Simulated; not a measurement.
Relaxed-ion elastic tensor of CdIn2O4 (spinel, Fd-3m) in GPa (Voigt order), PBEsol (plane waves, PAW); density 6.95 g/cm³, 13.86 Å³ per atom.

|  | 1 | 2 | 3 | 4 | 5 | 6 |
|---|---|---|---|---|---|---|
| 1 | 181 | 121 | 121 | 0.0 | 0.0 | 0.0 |
| 2 | 121 | 181 | 121 | 0.0 | 0.0 | 0.0 |
| 3 | 121 | 121 | 181 | 0.0 | 0.0 | 0.0 |
| 4 | 0.0 | 0.0 | 0.0 | 60.5 | 0.0 | 0.0 |
| 5 | 0.0 | 0.0 | 0.0 | 0.0 | 60.5 | 0.0 |
| 6 | 0.0 | 0.0 | 0.0 | 0.0 | 0.0 | 60.5 |

Q: Is the crystal mechanically stable?

A: Yes: the smallest eigenvalue of C is 59.2 GPa.

Q: Work out the Voigt, Reuss and Hill averages.

A: K_V = 141, K_R = 141, K_H = 141; G_V = 48.2, G_R = 42.7, G_H = 45.4 GPa.

Q: Give Young's modulus, Poisson's ratio, Pugh's ratio and the universal anisotropy index.

A: E = 9KG/(3K + G) = 123 GPa; ν = 0.35; K/G = 3.10 (ductile by the Pugh limit of 1.75); A_U = 5G_V/G_R + K_V/K_R − 6 = 0.64.

Q: Estimate the sound speeds and the Debye temperature.

A: v_l = √((K + 4G/3)/ρ) = 5390 m/s, v_t = √(G/ρ) = 2560 m/s, mean 2880 m/s; Θ = (h/k)(3n/4πV)^(1/3) v_m = 357 K.

Q: Give the Zener ratio and Young's modulus along [100], [110] and [111].

A: A = 2C44/(C11 − C12) = 2.04; 1/E = S11 − 2(S11 − S12 − S44/2)Γ with Γ = 0, 1/4, 1/3 gives 83.0, 129, 159 GPa.

Q: Solve the Christoffel equation for the three sound speeds along [100], [110], [111].

A: Eigenvalues of C_ijkl n_j n_l equal ρv². In km/s, slowest first: [100] 2.95, 2.95, 5.10; [110] 2.06, 2.95, 5.52; [111] 2.40, 2.40, 5.65.

Symmetry was held in the PBEsol relaxation; of distortions, only those at the zone centre were tested.

Potentials: the later of the program's two PAW sets.
